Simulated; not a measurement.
The relaxed structure here is a generated cell of BP: the first start was made by placing the elements on the sites of a structure type, and the end was not matched to a known phase here, so it may be hypothetical. Known forms of BP include space group No. 216.

A relaxed structure of BP. Space group Fm-3m (No. 225), rock salt type. Level of theory: PBEsol (plane waves to 420 eV, PAW, scalar-relativistic).

Space group Fm-3m (No. 225); a = b = c = 4.2886 Å, α = β = γ = 90.00°

```csv
atom,site,symmetry,x,y,z
P,4a,m-3m,0.0000,0.0000,0.0000
B,4b,m-3m,0.5000,0.5000,0.5000
```
(The calculation used a cell of 2 atoms; values per cell refer to that cell.)

- Volume per atom: 9.86 Å³
- Band gap: no gap (metallic)
- Density of states at the Fermi level: about 0.34 states/eV/atom (0.05 eV Fermi–Dirac broadening, 19×19×19 k-mesh)
- Shortest distances: B–P 2.14 Å; P–P 3.03 Å; B–B 3.03 Å
- k-mesh: 19×19×19

Band energies at high-symmetry points (eV from the Fermi level; labels of this space group; no spin-orbit coupling), from −5 eV up to 2.1 eV:

| point | energies |
|---|---|
| Γ | 0.02 0.02 0.02 |
| X | -4.35 -4.35 -2.73 |
| U | -3.43 -0.36 |
| K | -3.43 -0.36 |
| L | 0.59 0.59 1.18 1.18 |
| W | – |

No spin polarisation in the result.

The run could not lose the symmetry of its start: the end is stationary, and may be a saddle point rather than a minimum.
